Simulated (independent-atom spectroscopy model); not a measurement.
# X-ray reflectivity of W / In₂O₃ / Si

Model calculation of the specular X-ray reflectivity by Parratt recursion with Névot-Croce roughness and Henke factors; no beam divergence or background; θ is the grazing angle of incidence, not 2θ. Photon energy 17479.3 eV; layers from the top.

| layer | density (g/cm³) | thickness (nm) | roughness of its top (nm) |
| --- | --- | --- | --- |
| W | 16.59 | 17.5 | 0.28 |
| In₂O₃ | 7.1 | 3.9 | 0.16 |
| Si | 2.33 | substrate | 0.8 |

(θ (°), log₁₀ R): (0.070, -0.02), (0.090, -0.03), (0.110, -0.04), (0.130, -0.05), (0.150, -0.06), (0.170, -0.08), (0.190, -0.10), (0.210, -0.14), (0.230, -0.21), (0.250, -0.46), (0.270, -0.97), (0.290, -0.97), (0.310, -1.16), (0.330, -1.62), (0.350, -1.77), (0.370, -1.57), (0.390, -1.61), (0.410, -1.99), (0.430, -2.58), (0.450, -2.16), (0.470, -1.95), (0.490, -2.08), (0.510, -2.61), (0.530, -3.13), (0.550, -2.52), (0.570, -2.33), (0.590, -2.47), (0.610, -2.95), (0.630, -3.52), (0.650, -2.98), (0.670, -2.74), (0.690, -2.78), (0.710, -3.08), (0.730, -3.66), (0.750, -3.59), (0.770, -3.18), (0.790, -3.06), (0.810, -3.19), (0.830, -3.59), (0.850, -4.20)

The reflectivity stays below one half from 0.25° on. Away from its ends the grid shows 5 minima deeper than 0.02 in log₁₀ R, and log₁₀ R is -4.2 at 0.85°.
